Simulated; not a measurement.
Input:

SiC:
```cif
data_C2Si2
_chemical_formula_sum 'Si2 C2'
_space_group_name_H-M_alt 'P 1'
_space_group_IT_number 1
_cell_length_a 3.07116
_cell_length_b 3.07116
_cell_length_c 5.03621
_cell_angle_alpha 90.000
_cell_angle_beta 90.000
_cell_angle_gamma 120.000
loop_
_space_group_symop_operation_xyz
  'x, y, z'
loop_
_atom_site_label
_atom_site_type_symbol
_atom_site_fract_x
_atom_site_fract_y
_atom_site_fract_z
_atom_site_occupancy
Si1 Si 0.66667 0.33333 0.00063 1
Si2 Si 0.33333 0.66667 0.50063 1
C1 C 0.66667 0.33333 0.62457 1
C2 C 0.33333 0.66667 0.12457 1
```

This is the HSE06-relaxed structure.

### Question
All from the unnamed program at the HSE06 level (PAW), unless another level is named. Give the band gap.

### Answer
3.17 eV (indirect).

### Question
Give the smallest direct gap on the standard path.

### Answer
5.06 eV.

### Question
What about the valence-band maximum?

### Answer
at Γ.

Space group P6_3mc (wurtzite). The HSE06 relaxation kept the symmetry of its start. The hybrid was solved on a coarse mesh, the path and, where they were found, the r²SCAN edge points; its band edges are the extreme levels among these.

Potentials: the later of the program's two PAW sets.
